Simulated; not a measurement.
A decomposition energy, worked out: ZrNbB2

The calculation used DFT PBE, scalar-relativistic, plane waves, PAW. Settings: cutoff 420 eV, Γ-centred meshes spaced at most about 0.3 Å⁻¹, and about 0.25 Å⁻¹ or finer for metals (2π included), Gaussian smearing. No spin polarisation.

Energies over the elements count from the elements' standard structures at the same level, with no fitted energy shifts.

Temperature and zero-point effects are left out.

A trial structure of ZrNbB2 (reached from: random cell; relaxed: space group P6mm (No. 183), a = 3.156 Å, c = 6.161 Å) has a formation energy of -0.484 eV/atom. It holds B–B nets (shortest 1.82 Å). At its composition the lowest mixture among the elements and 12 reference phases computed alike (others may be missing) consists of these:

```json
{"phase": "Zr (solid)", "source": "element", "ΔE_f (eV/atom)": "-0.001"}
{"phase": "Nb3B2 (P4/mbm)", "source": "Materials Project", "ΔE_f (eV/atom)": "-0.659"}
{"phase": "ZrB2 (P6/mmm)", "source": "Materials Project", "ΔE_f (eV/atom)": "-1.019"}
```

The lowest database cell of Zr (-0.001) lies slightly below the reference, hence the non-zero entry.

Question: Write the balanced decomposition and find its energy per atom, per formula unit and per mole of formula units.

Answer: Balancing Zr, Nb and B gives 3 ZrNbB2 → Zr + Nb3B2 + 2 ZrB2. The left side holds 12 atoms, and the products take 1/12 (Zr), 5/12 (Nb3B2) and 6/12 (ZrB2) of them. The mixture therefore lies at 1/12 × (-0.001) + 5/12 × (-0.659) + 6/12 × (-1.019) = -0.784 eV/atom. The reaction energy is -0.784 − (-0.484) = -0.300 eV/atom. Times 4 atoms that is -1.200 eV per ZrNbB2, and times 96.485 it is -116 kJ per mole of ZrNbB2. Decomposition is downhill, so the trial structure is unstable against this mixture.
